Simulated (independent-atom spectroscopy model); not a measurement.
Calculated for a thin film: kinematic factor at the mean atomic weight, Rutherford cross section in the laboratory frame with L'Ecuyer screening, area = atoms × cross section. Energy loss, isotope splitting and nuclear resonances are left out, resolution is ideal, and atoms about as light as the ion give no peak. Conditions: 0.3 MeV ¹H ions, scattering angle 170°.

Q: Which composition gives this spectrum?

| energy (keV) | relative intensity |
| --- | --- |
| 283.3 | 68.9 |
| 288.9 | 100.0 |
| 291.6 | 78.7 |

In this model the signal per atom, relative to the largest, is 0.292 for the peak at 283.3, 0.635 for the peak at 288.9, 1.00 for the peak at 291.6.

A. CeGa₃Pd
B. Ce₂Ga₁₀Pd
C. CeGa₃Pd₂
D. CeGaPd₂

A: C. Assignments: 283.3 Ga, 288.9 Pd, 291.6 Ce. Intensity over signal per atom gives Ga 68.9/0.292 ≈ 240, Pd 100.0/0.635 ≈ 160, Ce 78.7/1.00 ≈ 79, in the ratio 3 : 2 : 1.
